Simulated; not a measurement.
A starting guess for LaB2:

```
CELL_PARAMETERS angstrom
     -2.02500     2.02500     3.57500
      2.02500    -2.02500     3.57500
      2.02500     2.02500    -3.57500
ATOMIC_POSITIONS crystal
  La 0.00000 0.00000 0.00000
  B  0.38461 0.38461 0.00000
  B  0.61538 0.61538 0.00000
```

Q: What pressure and largest force component does PBEsol in a plane-wave PAW code find here?

A: -6.9 GPa and 1.68 eV/Å.

Q: Cell and atoms are relaxed under the start's symmetry. What changes?

A: The volume shrinks by 7.0 % and the energy changes by -52 meV/atom; space group I4/mmm. Structure at the end of this first relaxation, on a coarse k-mesh:
```
CELL_PARAMETERS angstrom
     -1.98757     1.98757     3.45030
      1.98757    -1.98757     3.45030
      1.98757     1.98757    -3.45030
ATOMIC_POSITIONS crystal
  La 0.00000 0.00000 0.00000
  B  0.38784 0.38784 0.00000
  B  0.61216 0.61216 0.00000
```

The start of the workflow was typed in or built on a structure type; neither database checked (COD, Materials Project) lists it. Its standing as an ambient phase is unchecked. Symmetry was held in the PBEsol relaxation; its stability against distortions is not shown here. Its formation energy is positive at this level, so the cell may be metastable or incomplete. Scalar-relativistic: spin–orbit coupling is off unless named, which matters more the heavier the elements.

Potentials: the earlier of the program's two PAW sets. The files were generated under PBE; for other functionals the program regenerates the frozen cores, and for LDA and PBEsol the local potential too.
